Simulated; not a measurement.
Values for one crystal, relaxed and computed with plane-wave PAW PBEsol; other levels are named.

* **Volume per atom**: 8.04 Å³
* **Electronic character**: metallic (no gap)
* **Highest zone-centre frequency**: 135.9 meV
* **Poisson's ratio**: 0.32
* **Hill bulk and shear moduli**: 260 and 106 GPa
* **Density of states at the Fermi level**: 0.41 states/eV per atom (mean over ±0.08 eV)
* **Debye temperature from the elastic constants**: 772 K

### Question
Which compound is it?
A) TaC, zinc blende
B) TiC2, P-3m1 (Ti on 1a, C on 2d)
C) Y2C, anti-CdI2 type
D) TiSi, Pnma (Ti on 4c, Si on 4c)

### Answer
B, TiC2, P-3m1 (Ti on 1a, C on 2d)

The start of the workflow was typed in or built on a structure type; neither database checked (COD, Materials Project) lists it. Whether it is the stable phase at ambient conditions was not checked. The PBEsol relaxation kept the symmetry of its start; whether a distortion lowers the energy is not shown. No spin polarisation was allowed. Its formation energy is positive at this level, so the cell may be metastable or incomplete. As this level gives no gap, shear constants depend on the k-mesh and smearing (Fermi–Dirac, 0.1 eV here).

Potentials: the earlier of the program's two PAW sets. The files were generated under PBE; for other functionals the program regenerates the frozen cores, and for LDA and PBEsol the local potential too.
